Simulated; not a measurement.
SnTeO$_{3}$ (R3c), relaxed with PBE (plane waves, PAW): a = b = 6.5298 Å, c = 14.2262 Å, α = β = 90.00°, γ = 120.00°.

- gap (eV) = 2.44
- ΔH_f (eV/atom) = -0.98
- B₀ by P(V) fit (GPa) = 17.2
- electron conductivity mass (mₑ) = 0.96

Task: The same phase is relaxed and computed with r²SCAN in the same code. What are the cell and these values now?

Result: a = 6.4900 Å, b = 6.4900 Å, c = 13.6469 Å, α = 90.00°, β = 90.00°, γ = 120.00°.

- gap (eV) = 2.69
- ΔH_f (eV/atom) = -1.02
- B₀ by P(V) fit (GPa) = 29.4
- electron conductivity mass (mₑ) = 0.92

Typed or built starts, not in the databases checked: SnTeO3, R3c (Sn on 6a, Te on 6a, O on 18b). All cells were relaxed under the symmetry of their starts (and spin orders); stability against distortions was not tested throughout. Spin–orbit coupling is left out wherever it is not named.

Potentials: the later of the program's two PAW sets.

The program is a plane-wave DFT code.

Formation energies count from the lowest solids of the elements computed at the same level, not from gases.
